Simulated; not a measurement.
ZrGe2P4:
```xyz
7
Lattice="3.7123 0.0000 0.0000 -1.8562 3.2150 0.0000 0.0000 0.0000 46.0000" Properties=species:S:1:pos:R:3 pbc="T T F"
P      0.0000     2.1433    18.1460
Ge     1.8562     1.0717    19.1745
P      1.8562     1.0717    21.4874
Zr     0.0000     0.0000    23.0000
P      0.0000     2.1433    24.5126
Ge     0.0000     2.1433    26.8255
P      1.8562     1.0717    27.8540
```
The layer is periodic in x and y and isolated along z.

Relaxed with PBE. Special points in fractions of this cell's reciprocal vectors: Γ (0.000, 0.000, 0.000); M (0.500, 0.000, 0.000); K (0.333, 0.333, 0.000).

Problem. List the band energies nearest the Fermi level at these points for plane-wave PAW PBE with spin–orbit coupling.

Solution. In eV from the Fermi level; about four levels below and three above (degenerate sets whole), none deeper than 8.9 eV; points with the same levels are listed once.

| k | below | above |
|---|---|---|
| Γ | -1.27 -1.27 -1.23 -1.23 | 0.38 0.38 0.69 0.69 |
| M | -0.35 -0.35 -0.29 -0.29 | 0.98 0.98 1.28 1.28 |
| K | -1.70 -1.70 -1.57 -1.57 | 1.35 1.35 1.40 1.40 |

Space group P-3m1 (MA2Z4 (octahedral core, outer Z over the far inner Z)-type). The layer was typed in or built on a layer type; whether it exists free-standing was not checked. The cell was relaxed with PBE under the symmetry of its start; its stability against distortions is not shown here. The run is not spin-polarised.

Potentials: the later of the program's two PAW sets.
